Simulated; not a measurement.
A scan (energy against volume; even scaling of the relaxed cell, symmetry kept) gave these values. All values below come from PBEsol (plane waves to 420 eV, PAW, scalar-relativistic).

| Quantity | Result |
|---|---|
| Bulk modulus at fixed cell shape B₀ (third-order Birch-Murnaghan fit) | 165 GPa |
| Pressure derivative B₀′ (fit) | 4.6 |
| Equilibrium volume of the fit | 11.77 Å³/atom |

Problem. Of these crystals, all scanned alike, which one is it?
A. WC (WC type, space group P-6m2)
B. MgTe (wurtzite)
C. Rh₂Si (space group Pnma)
D. ZrO₂ (space group Pnma, but not the dense cotunnite-type phase)

Solution. D, ZrO₂ (space group Pnma). The others have, for the bulk modulus at fixed cell shape: MgTe 36.1 GPa, WC 410 GPa, Rh2Si 258 GPa

All were relaxed with their symmetry unable to fall. At this level Rh2Si is a metal. Rh2Si is run without spin polarisation. Spin-orbit coupling is left out. This structure of Rh2Si comes from the Materials Project and wasn't matched to a measured cell, so whether it has been observed is unchecked. This structure of ZrO2 comes from the Materials Project and wasn't matched to a measured cell, so whether it has been observed is unchecked; the measured ambient cells at hand have space group No. 14 or 29 or 137 or 225. WC is run without spin polarisation. ZrO2 is run without spin polarisation. With the shape held, the modulus is that of even scaling; a crystal free to change shape is softer.

(Under strain, the slope of the energy per volume gives the stress and its curvature an elastic modulus.)
